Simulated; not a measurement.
Profile along the Nb–Nb line in Nb (bcc, W type)

Nb (bcc, W type)

Space group Im-3m (No. 229); a = 3.2722 Å, b = 3.2722 Å, c = 3.2722 Å, α = 90.00°, β = 90.00°, γ = 90.00°

```
atom  site  symmetry       x       y       z
----  ----  --------  ------  ------  ------
Nb      2a      m-3m  0.0000  0.0000  0.0000
```
(The calculation used a cell of 1 atom; values per cell refer to that cell.)

Fields along a shortest Nb–Nb line of a {211} plane (2.83 Å), from Nb to Nb, interpolated on the slice's grid (step about 0.1 Å). Method: PBEsol (plane waves to 420 eV, PAW, scalar-relativistic). k mesh 19×19×19. Inside the PAW spheres the values are not all-electron values, and peaks at nuclei hang on which shells count as valence. Nb is run without spin polarisation. Nb was relaxed with its symmetry unable to fall. The relaxation of Nb began in P-1 and ended in this group.

```tsv
distance from Nb (Å)	valence electron density (e/Å³)	electron localisation function
0.00	4.33	x
0.28	5.19	x
0.57	3.83	0.78
0.85	1.30	0.56
1.13	0.42	0.23
1.42	0.30	0.25
1.70	0.42	0.23
1.98	1.30	0.56
2.26	3.83	0.78
2.55	5.19	x
2.83	4.33	x
```

x: too close to a nucleus for the ELF to mean much.

Density on the Nb–Nb line (2.83 Å) at its midpoint: 0.30 e/Å³. ELF at that point: 0.25.
